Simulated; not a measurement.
Relaxed GeP3 (space group R-3m):

```yaml
crystal:
  lattice:
    - [7.00812, 4.04614, 6.25953]
    - [0.00000, 4.04614, 6.25953]
    - [0.00000, -4.04614, 3.12976]
  atoms:
    - { symbol: Ge, position: [0.00000, 0.73657, 0.73657] }
    - { symbol: Ge, position: [0.50000, 0.73657, 0.73657] }
    - { symbol: Ge, position: [0.00000, 0.26343, 0.26343] }
    - { symbol: Ge, position: [0.50000, 0.26343, 0.26343] }
    - { symbol: P, position: [0.00000, 0.21835, 0.74246] }
    - { symbol: P, position: [0.50000, 0.21835, 0.74246] }
    - { symbol: P, position: [0.00000, 0.78165, 0.25754] }
    - { symbol: P, position: [0.50000, 0.78165, 0.25754] }
    - { symbol: P, position: [0.26206, 0.21835, 0.21835] }
    - { symbol: P, position: [0.76206, 0.21835, 0.21835] }
    - { symbol: P, position: [0.73794, 0.78165, 0.78165] }
    - { symbol: P, position: [0.23794, 0.78165, 0.78165] }
    - { symbol: P, position: [0.73794, 0.74246, 0.21835] }
    - { symbol: P, position: [0.23794, 0.74246, 0.21835] }
    - { symbol: P, position: [0.26206, 0.25754, 0.78165] }
    - { symbol: P, position: [0.76206, 0.25754, 0.78165] }
```

The atoms are displaced by Q × the pattern below (from a DFPT mode at F = (0.5, 0.5, 0.0), largest move 1; Q in Å), at fixed cell. (q is in reciprocal vectors of the primitive cell; the cell shown is doubled to hold the pattern.)

```
atom       x       y       z
----  ------  ------  ------
Ge1   -0.014   0.000   0.000
Ge2    0.014   0.000   0.000
Ge3   -0.014   0.000   0.000
Ge4    0.014   0.000   0.000
P5     1.000   0.000   0.000
P6    -1.000   0.000   0.000
P7     1.000   0.000   0.000
P8    -1.000   0.000   0.000
P9     0.460  -0.163  -0.366
P10   -0.460   0.163   0.366
P11    0.460  -0.163  -0.366
P12   -0.460   0.163   0.366
P13    0.460   0.163   0.366
P14   -0.460  -0.163  -0.366
P15    0.460   0.163   0.366
P16   -0.460  -0.163  -0.366
```

The numbers are results of LDA (plane waves to 420 eV, PAW, scalar-relativistic), not measurements. k mesh 9×9×9 (Γ-centred), Fermi-Dirac smearing 0.05 eV. Energies are smeared free energies. With partly filled bands, energies and forces of such displacements shift with the k mesh and the smearing. GeP3 was relaxed with its symmetry unable to fall. The zero of ΔE is the undisplaced structure. The last digit holds for this mesh only.

```
Q (Å)   ΔE (meV/cell)
------  -------------
-0.180         2067.8
-0.150         1408.3
-0.120          887.0
-0.090       withheld
-0.060          217.0
-0.030           54.0
0.000             0.0
0.030            54.0
0.060           217.0
0.090        withheld
0.120           887.0
0.150          1408.3
0.180          2067.8
```

Problem. Fit an even polynomial form (powers 2, 4) to the given rows and predict ΔE at Q = 0.090.

Solution. Least squares on the 11 given rows: ΔE = (59810)·Q² + (123700)·Q⁴, in meV/cell with Q in Å; root-mean-square residual 0.08 meV/cell. At 0.090 the fit gives 492.6 meV/cell; the calculation gives 492.7 meV/cell, so the interpolation is off by -0.1 (-0.0 %). The quadratic term alone would give 484.5 meV/cell.

(For displaced atoms, the force is minus the slope of the energy, and its curvature is a force constant, which sets phonon frequencies.)
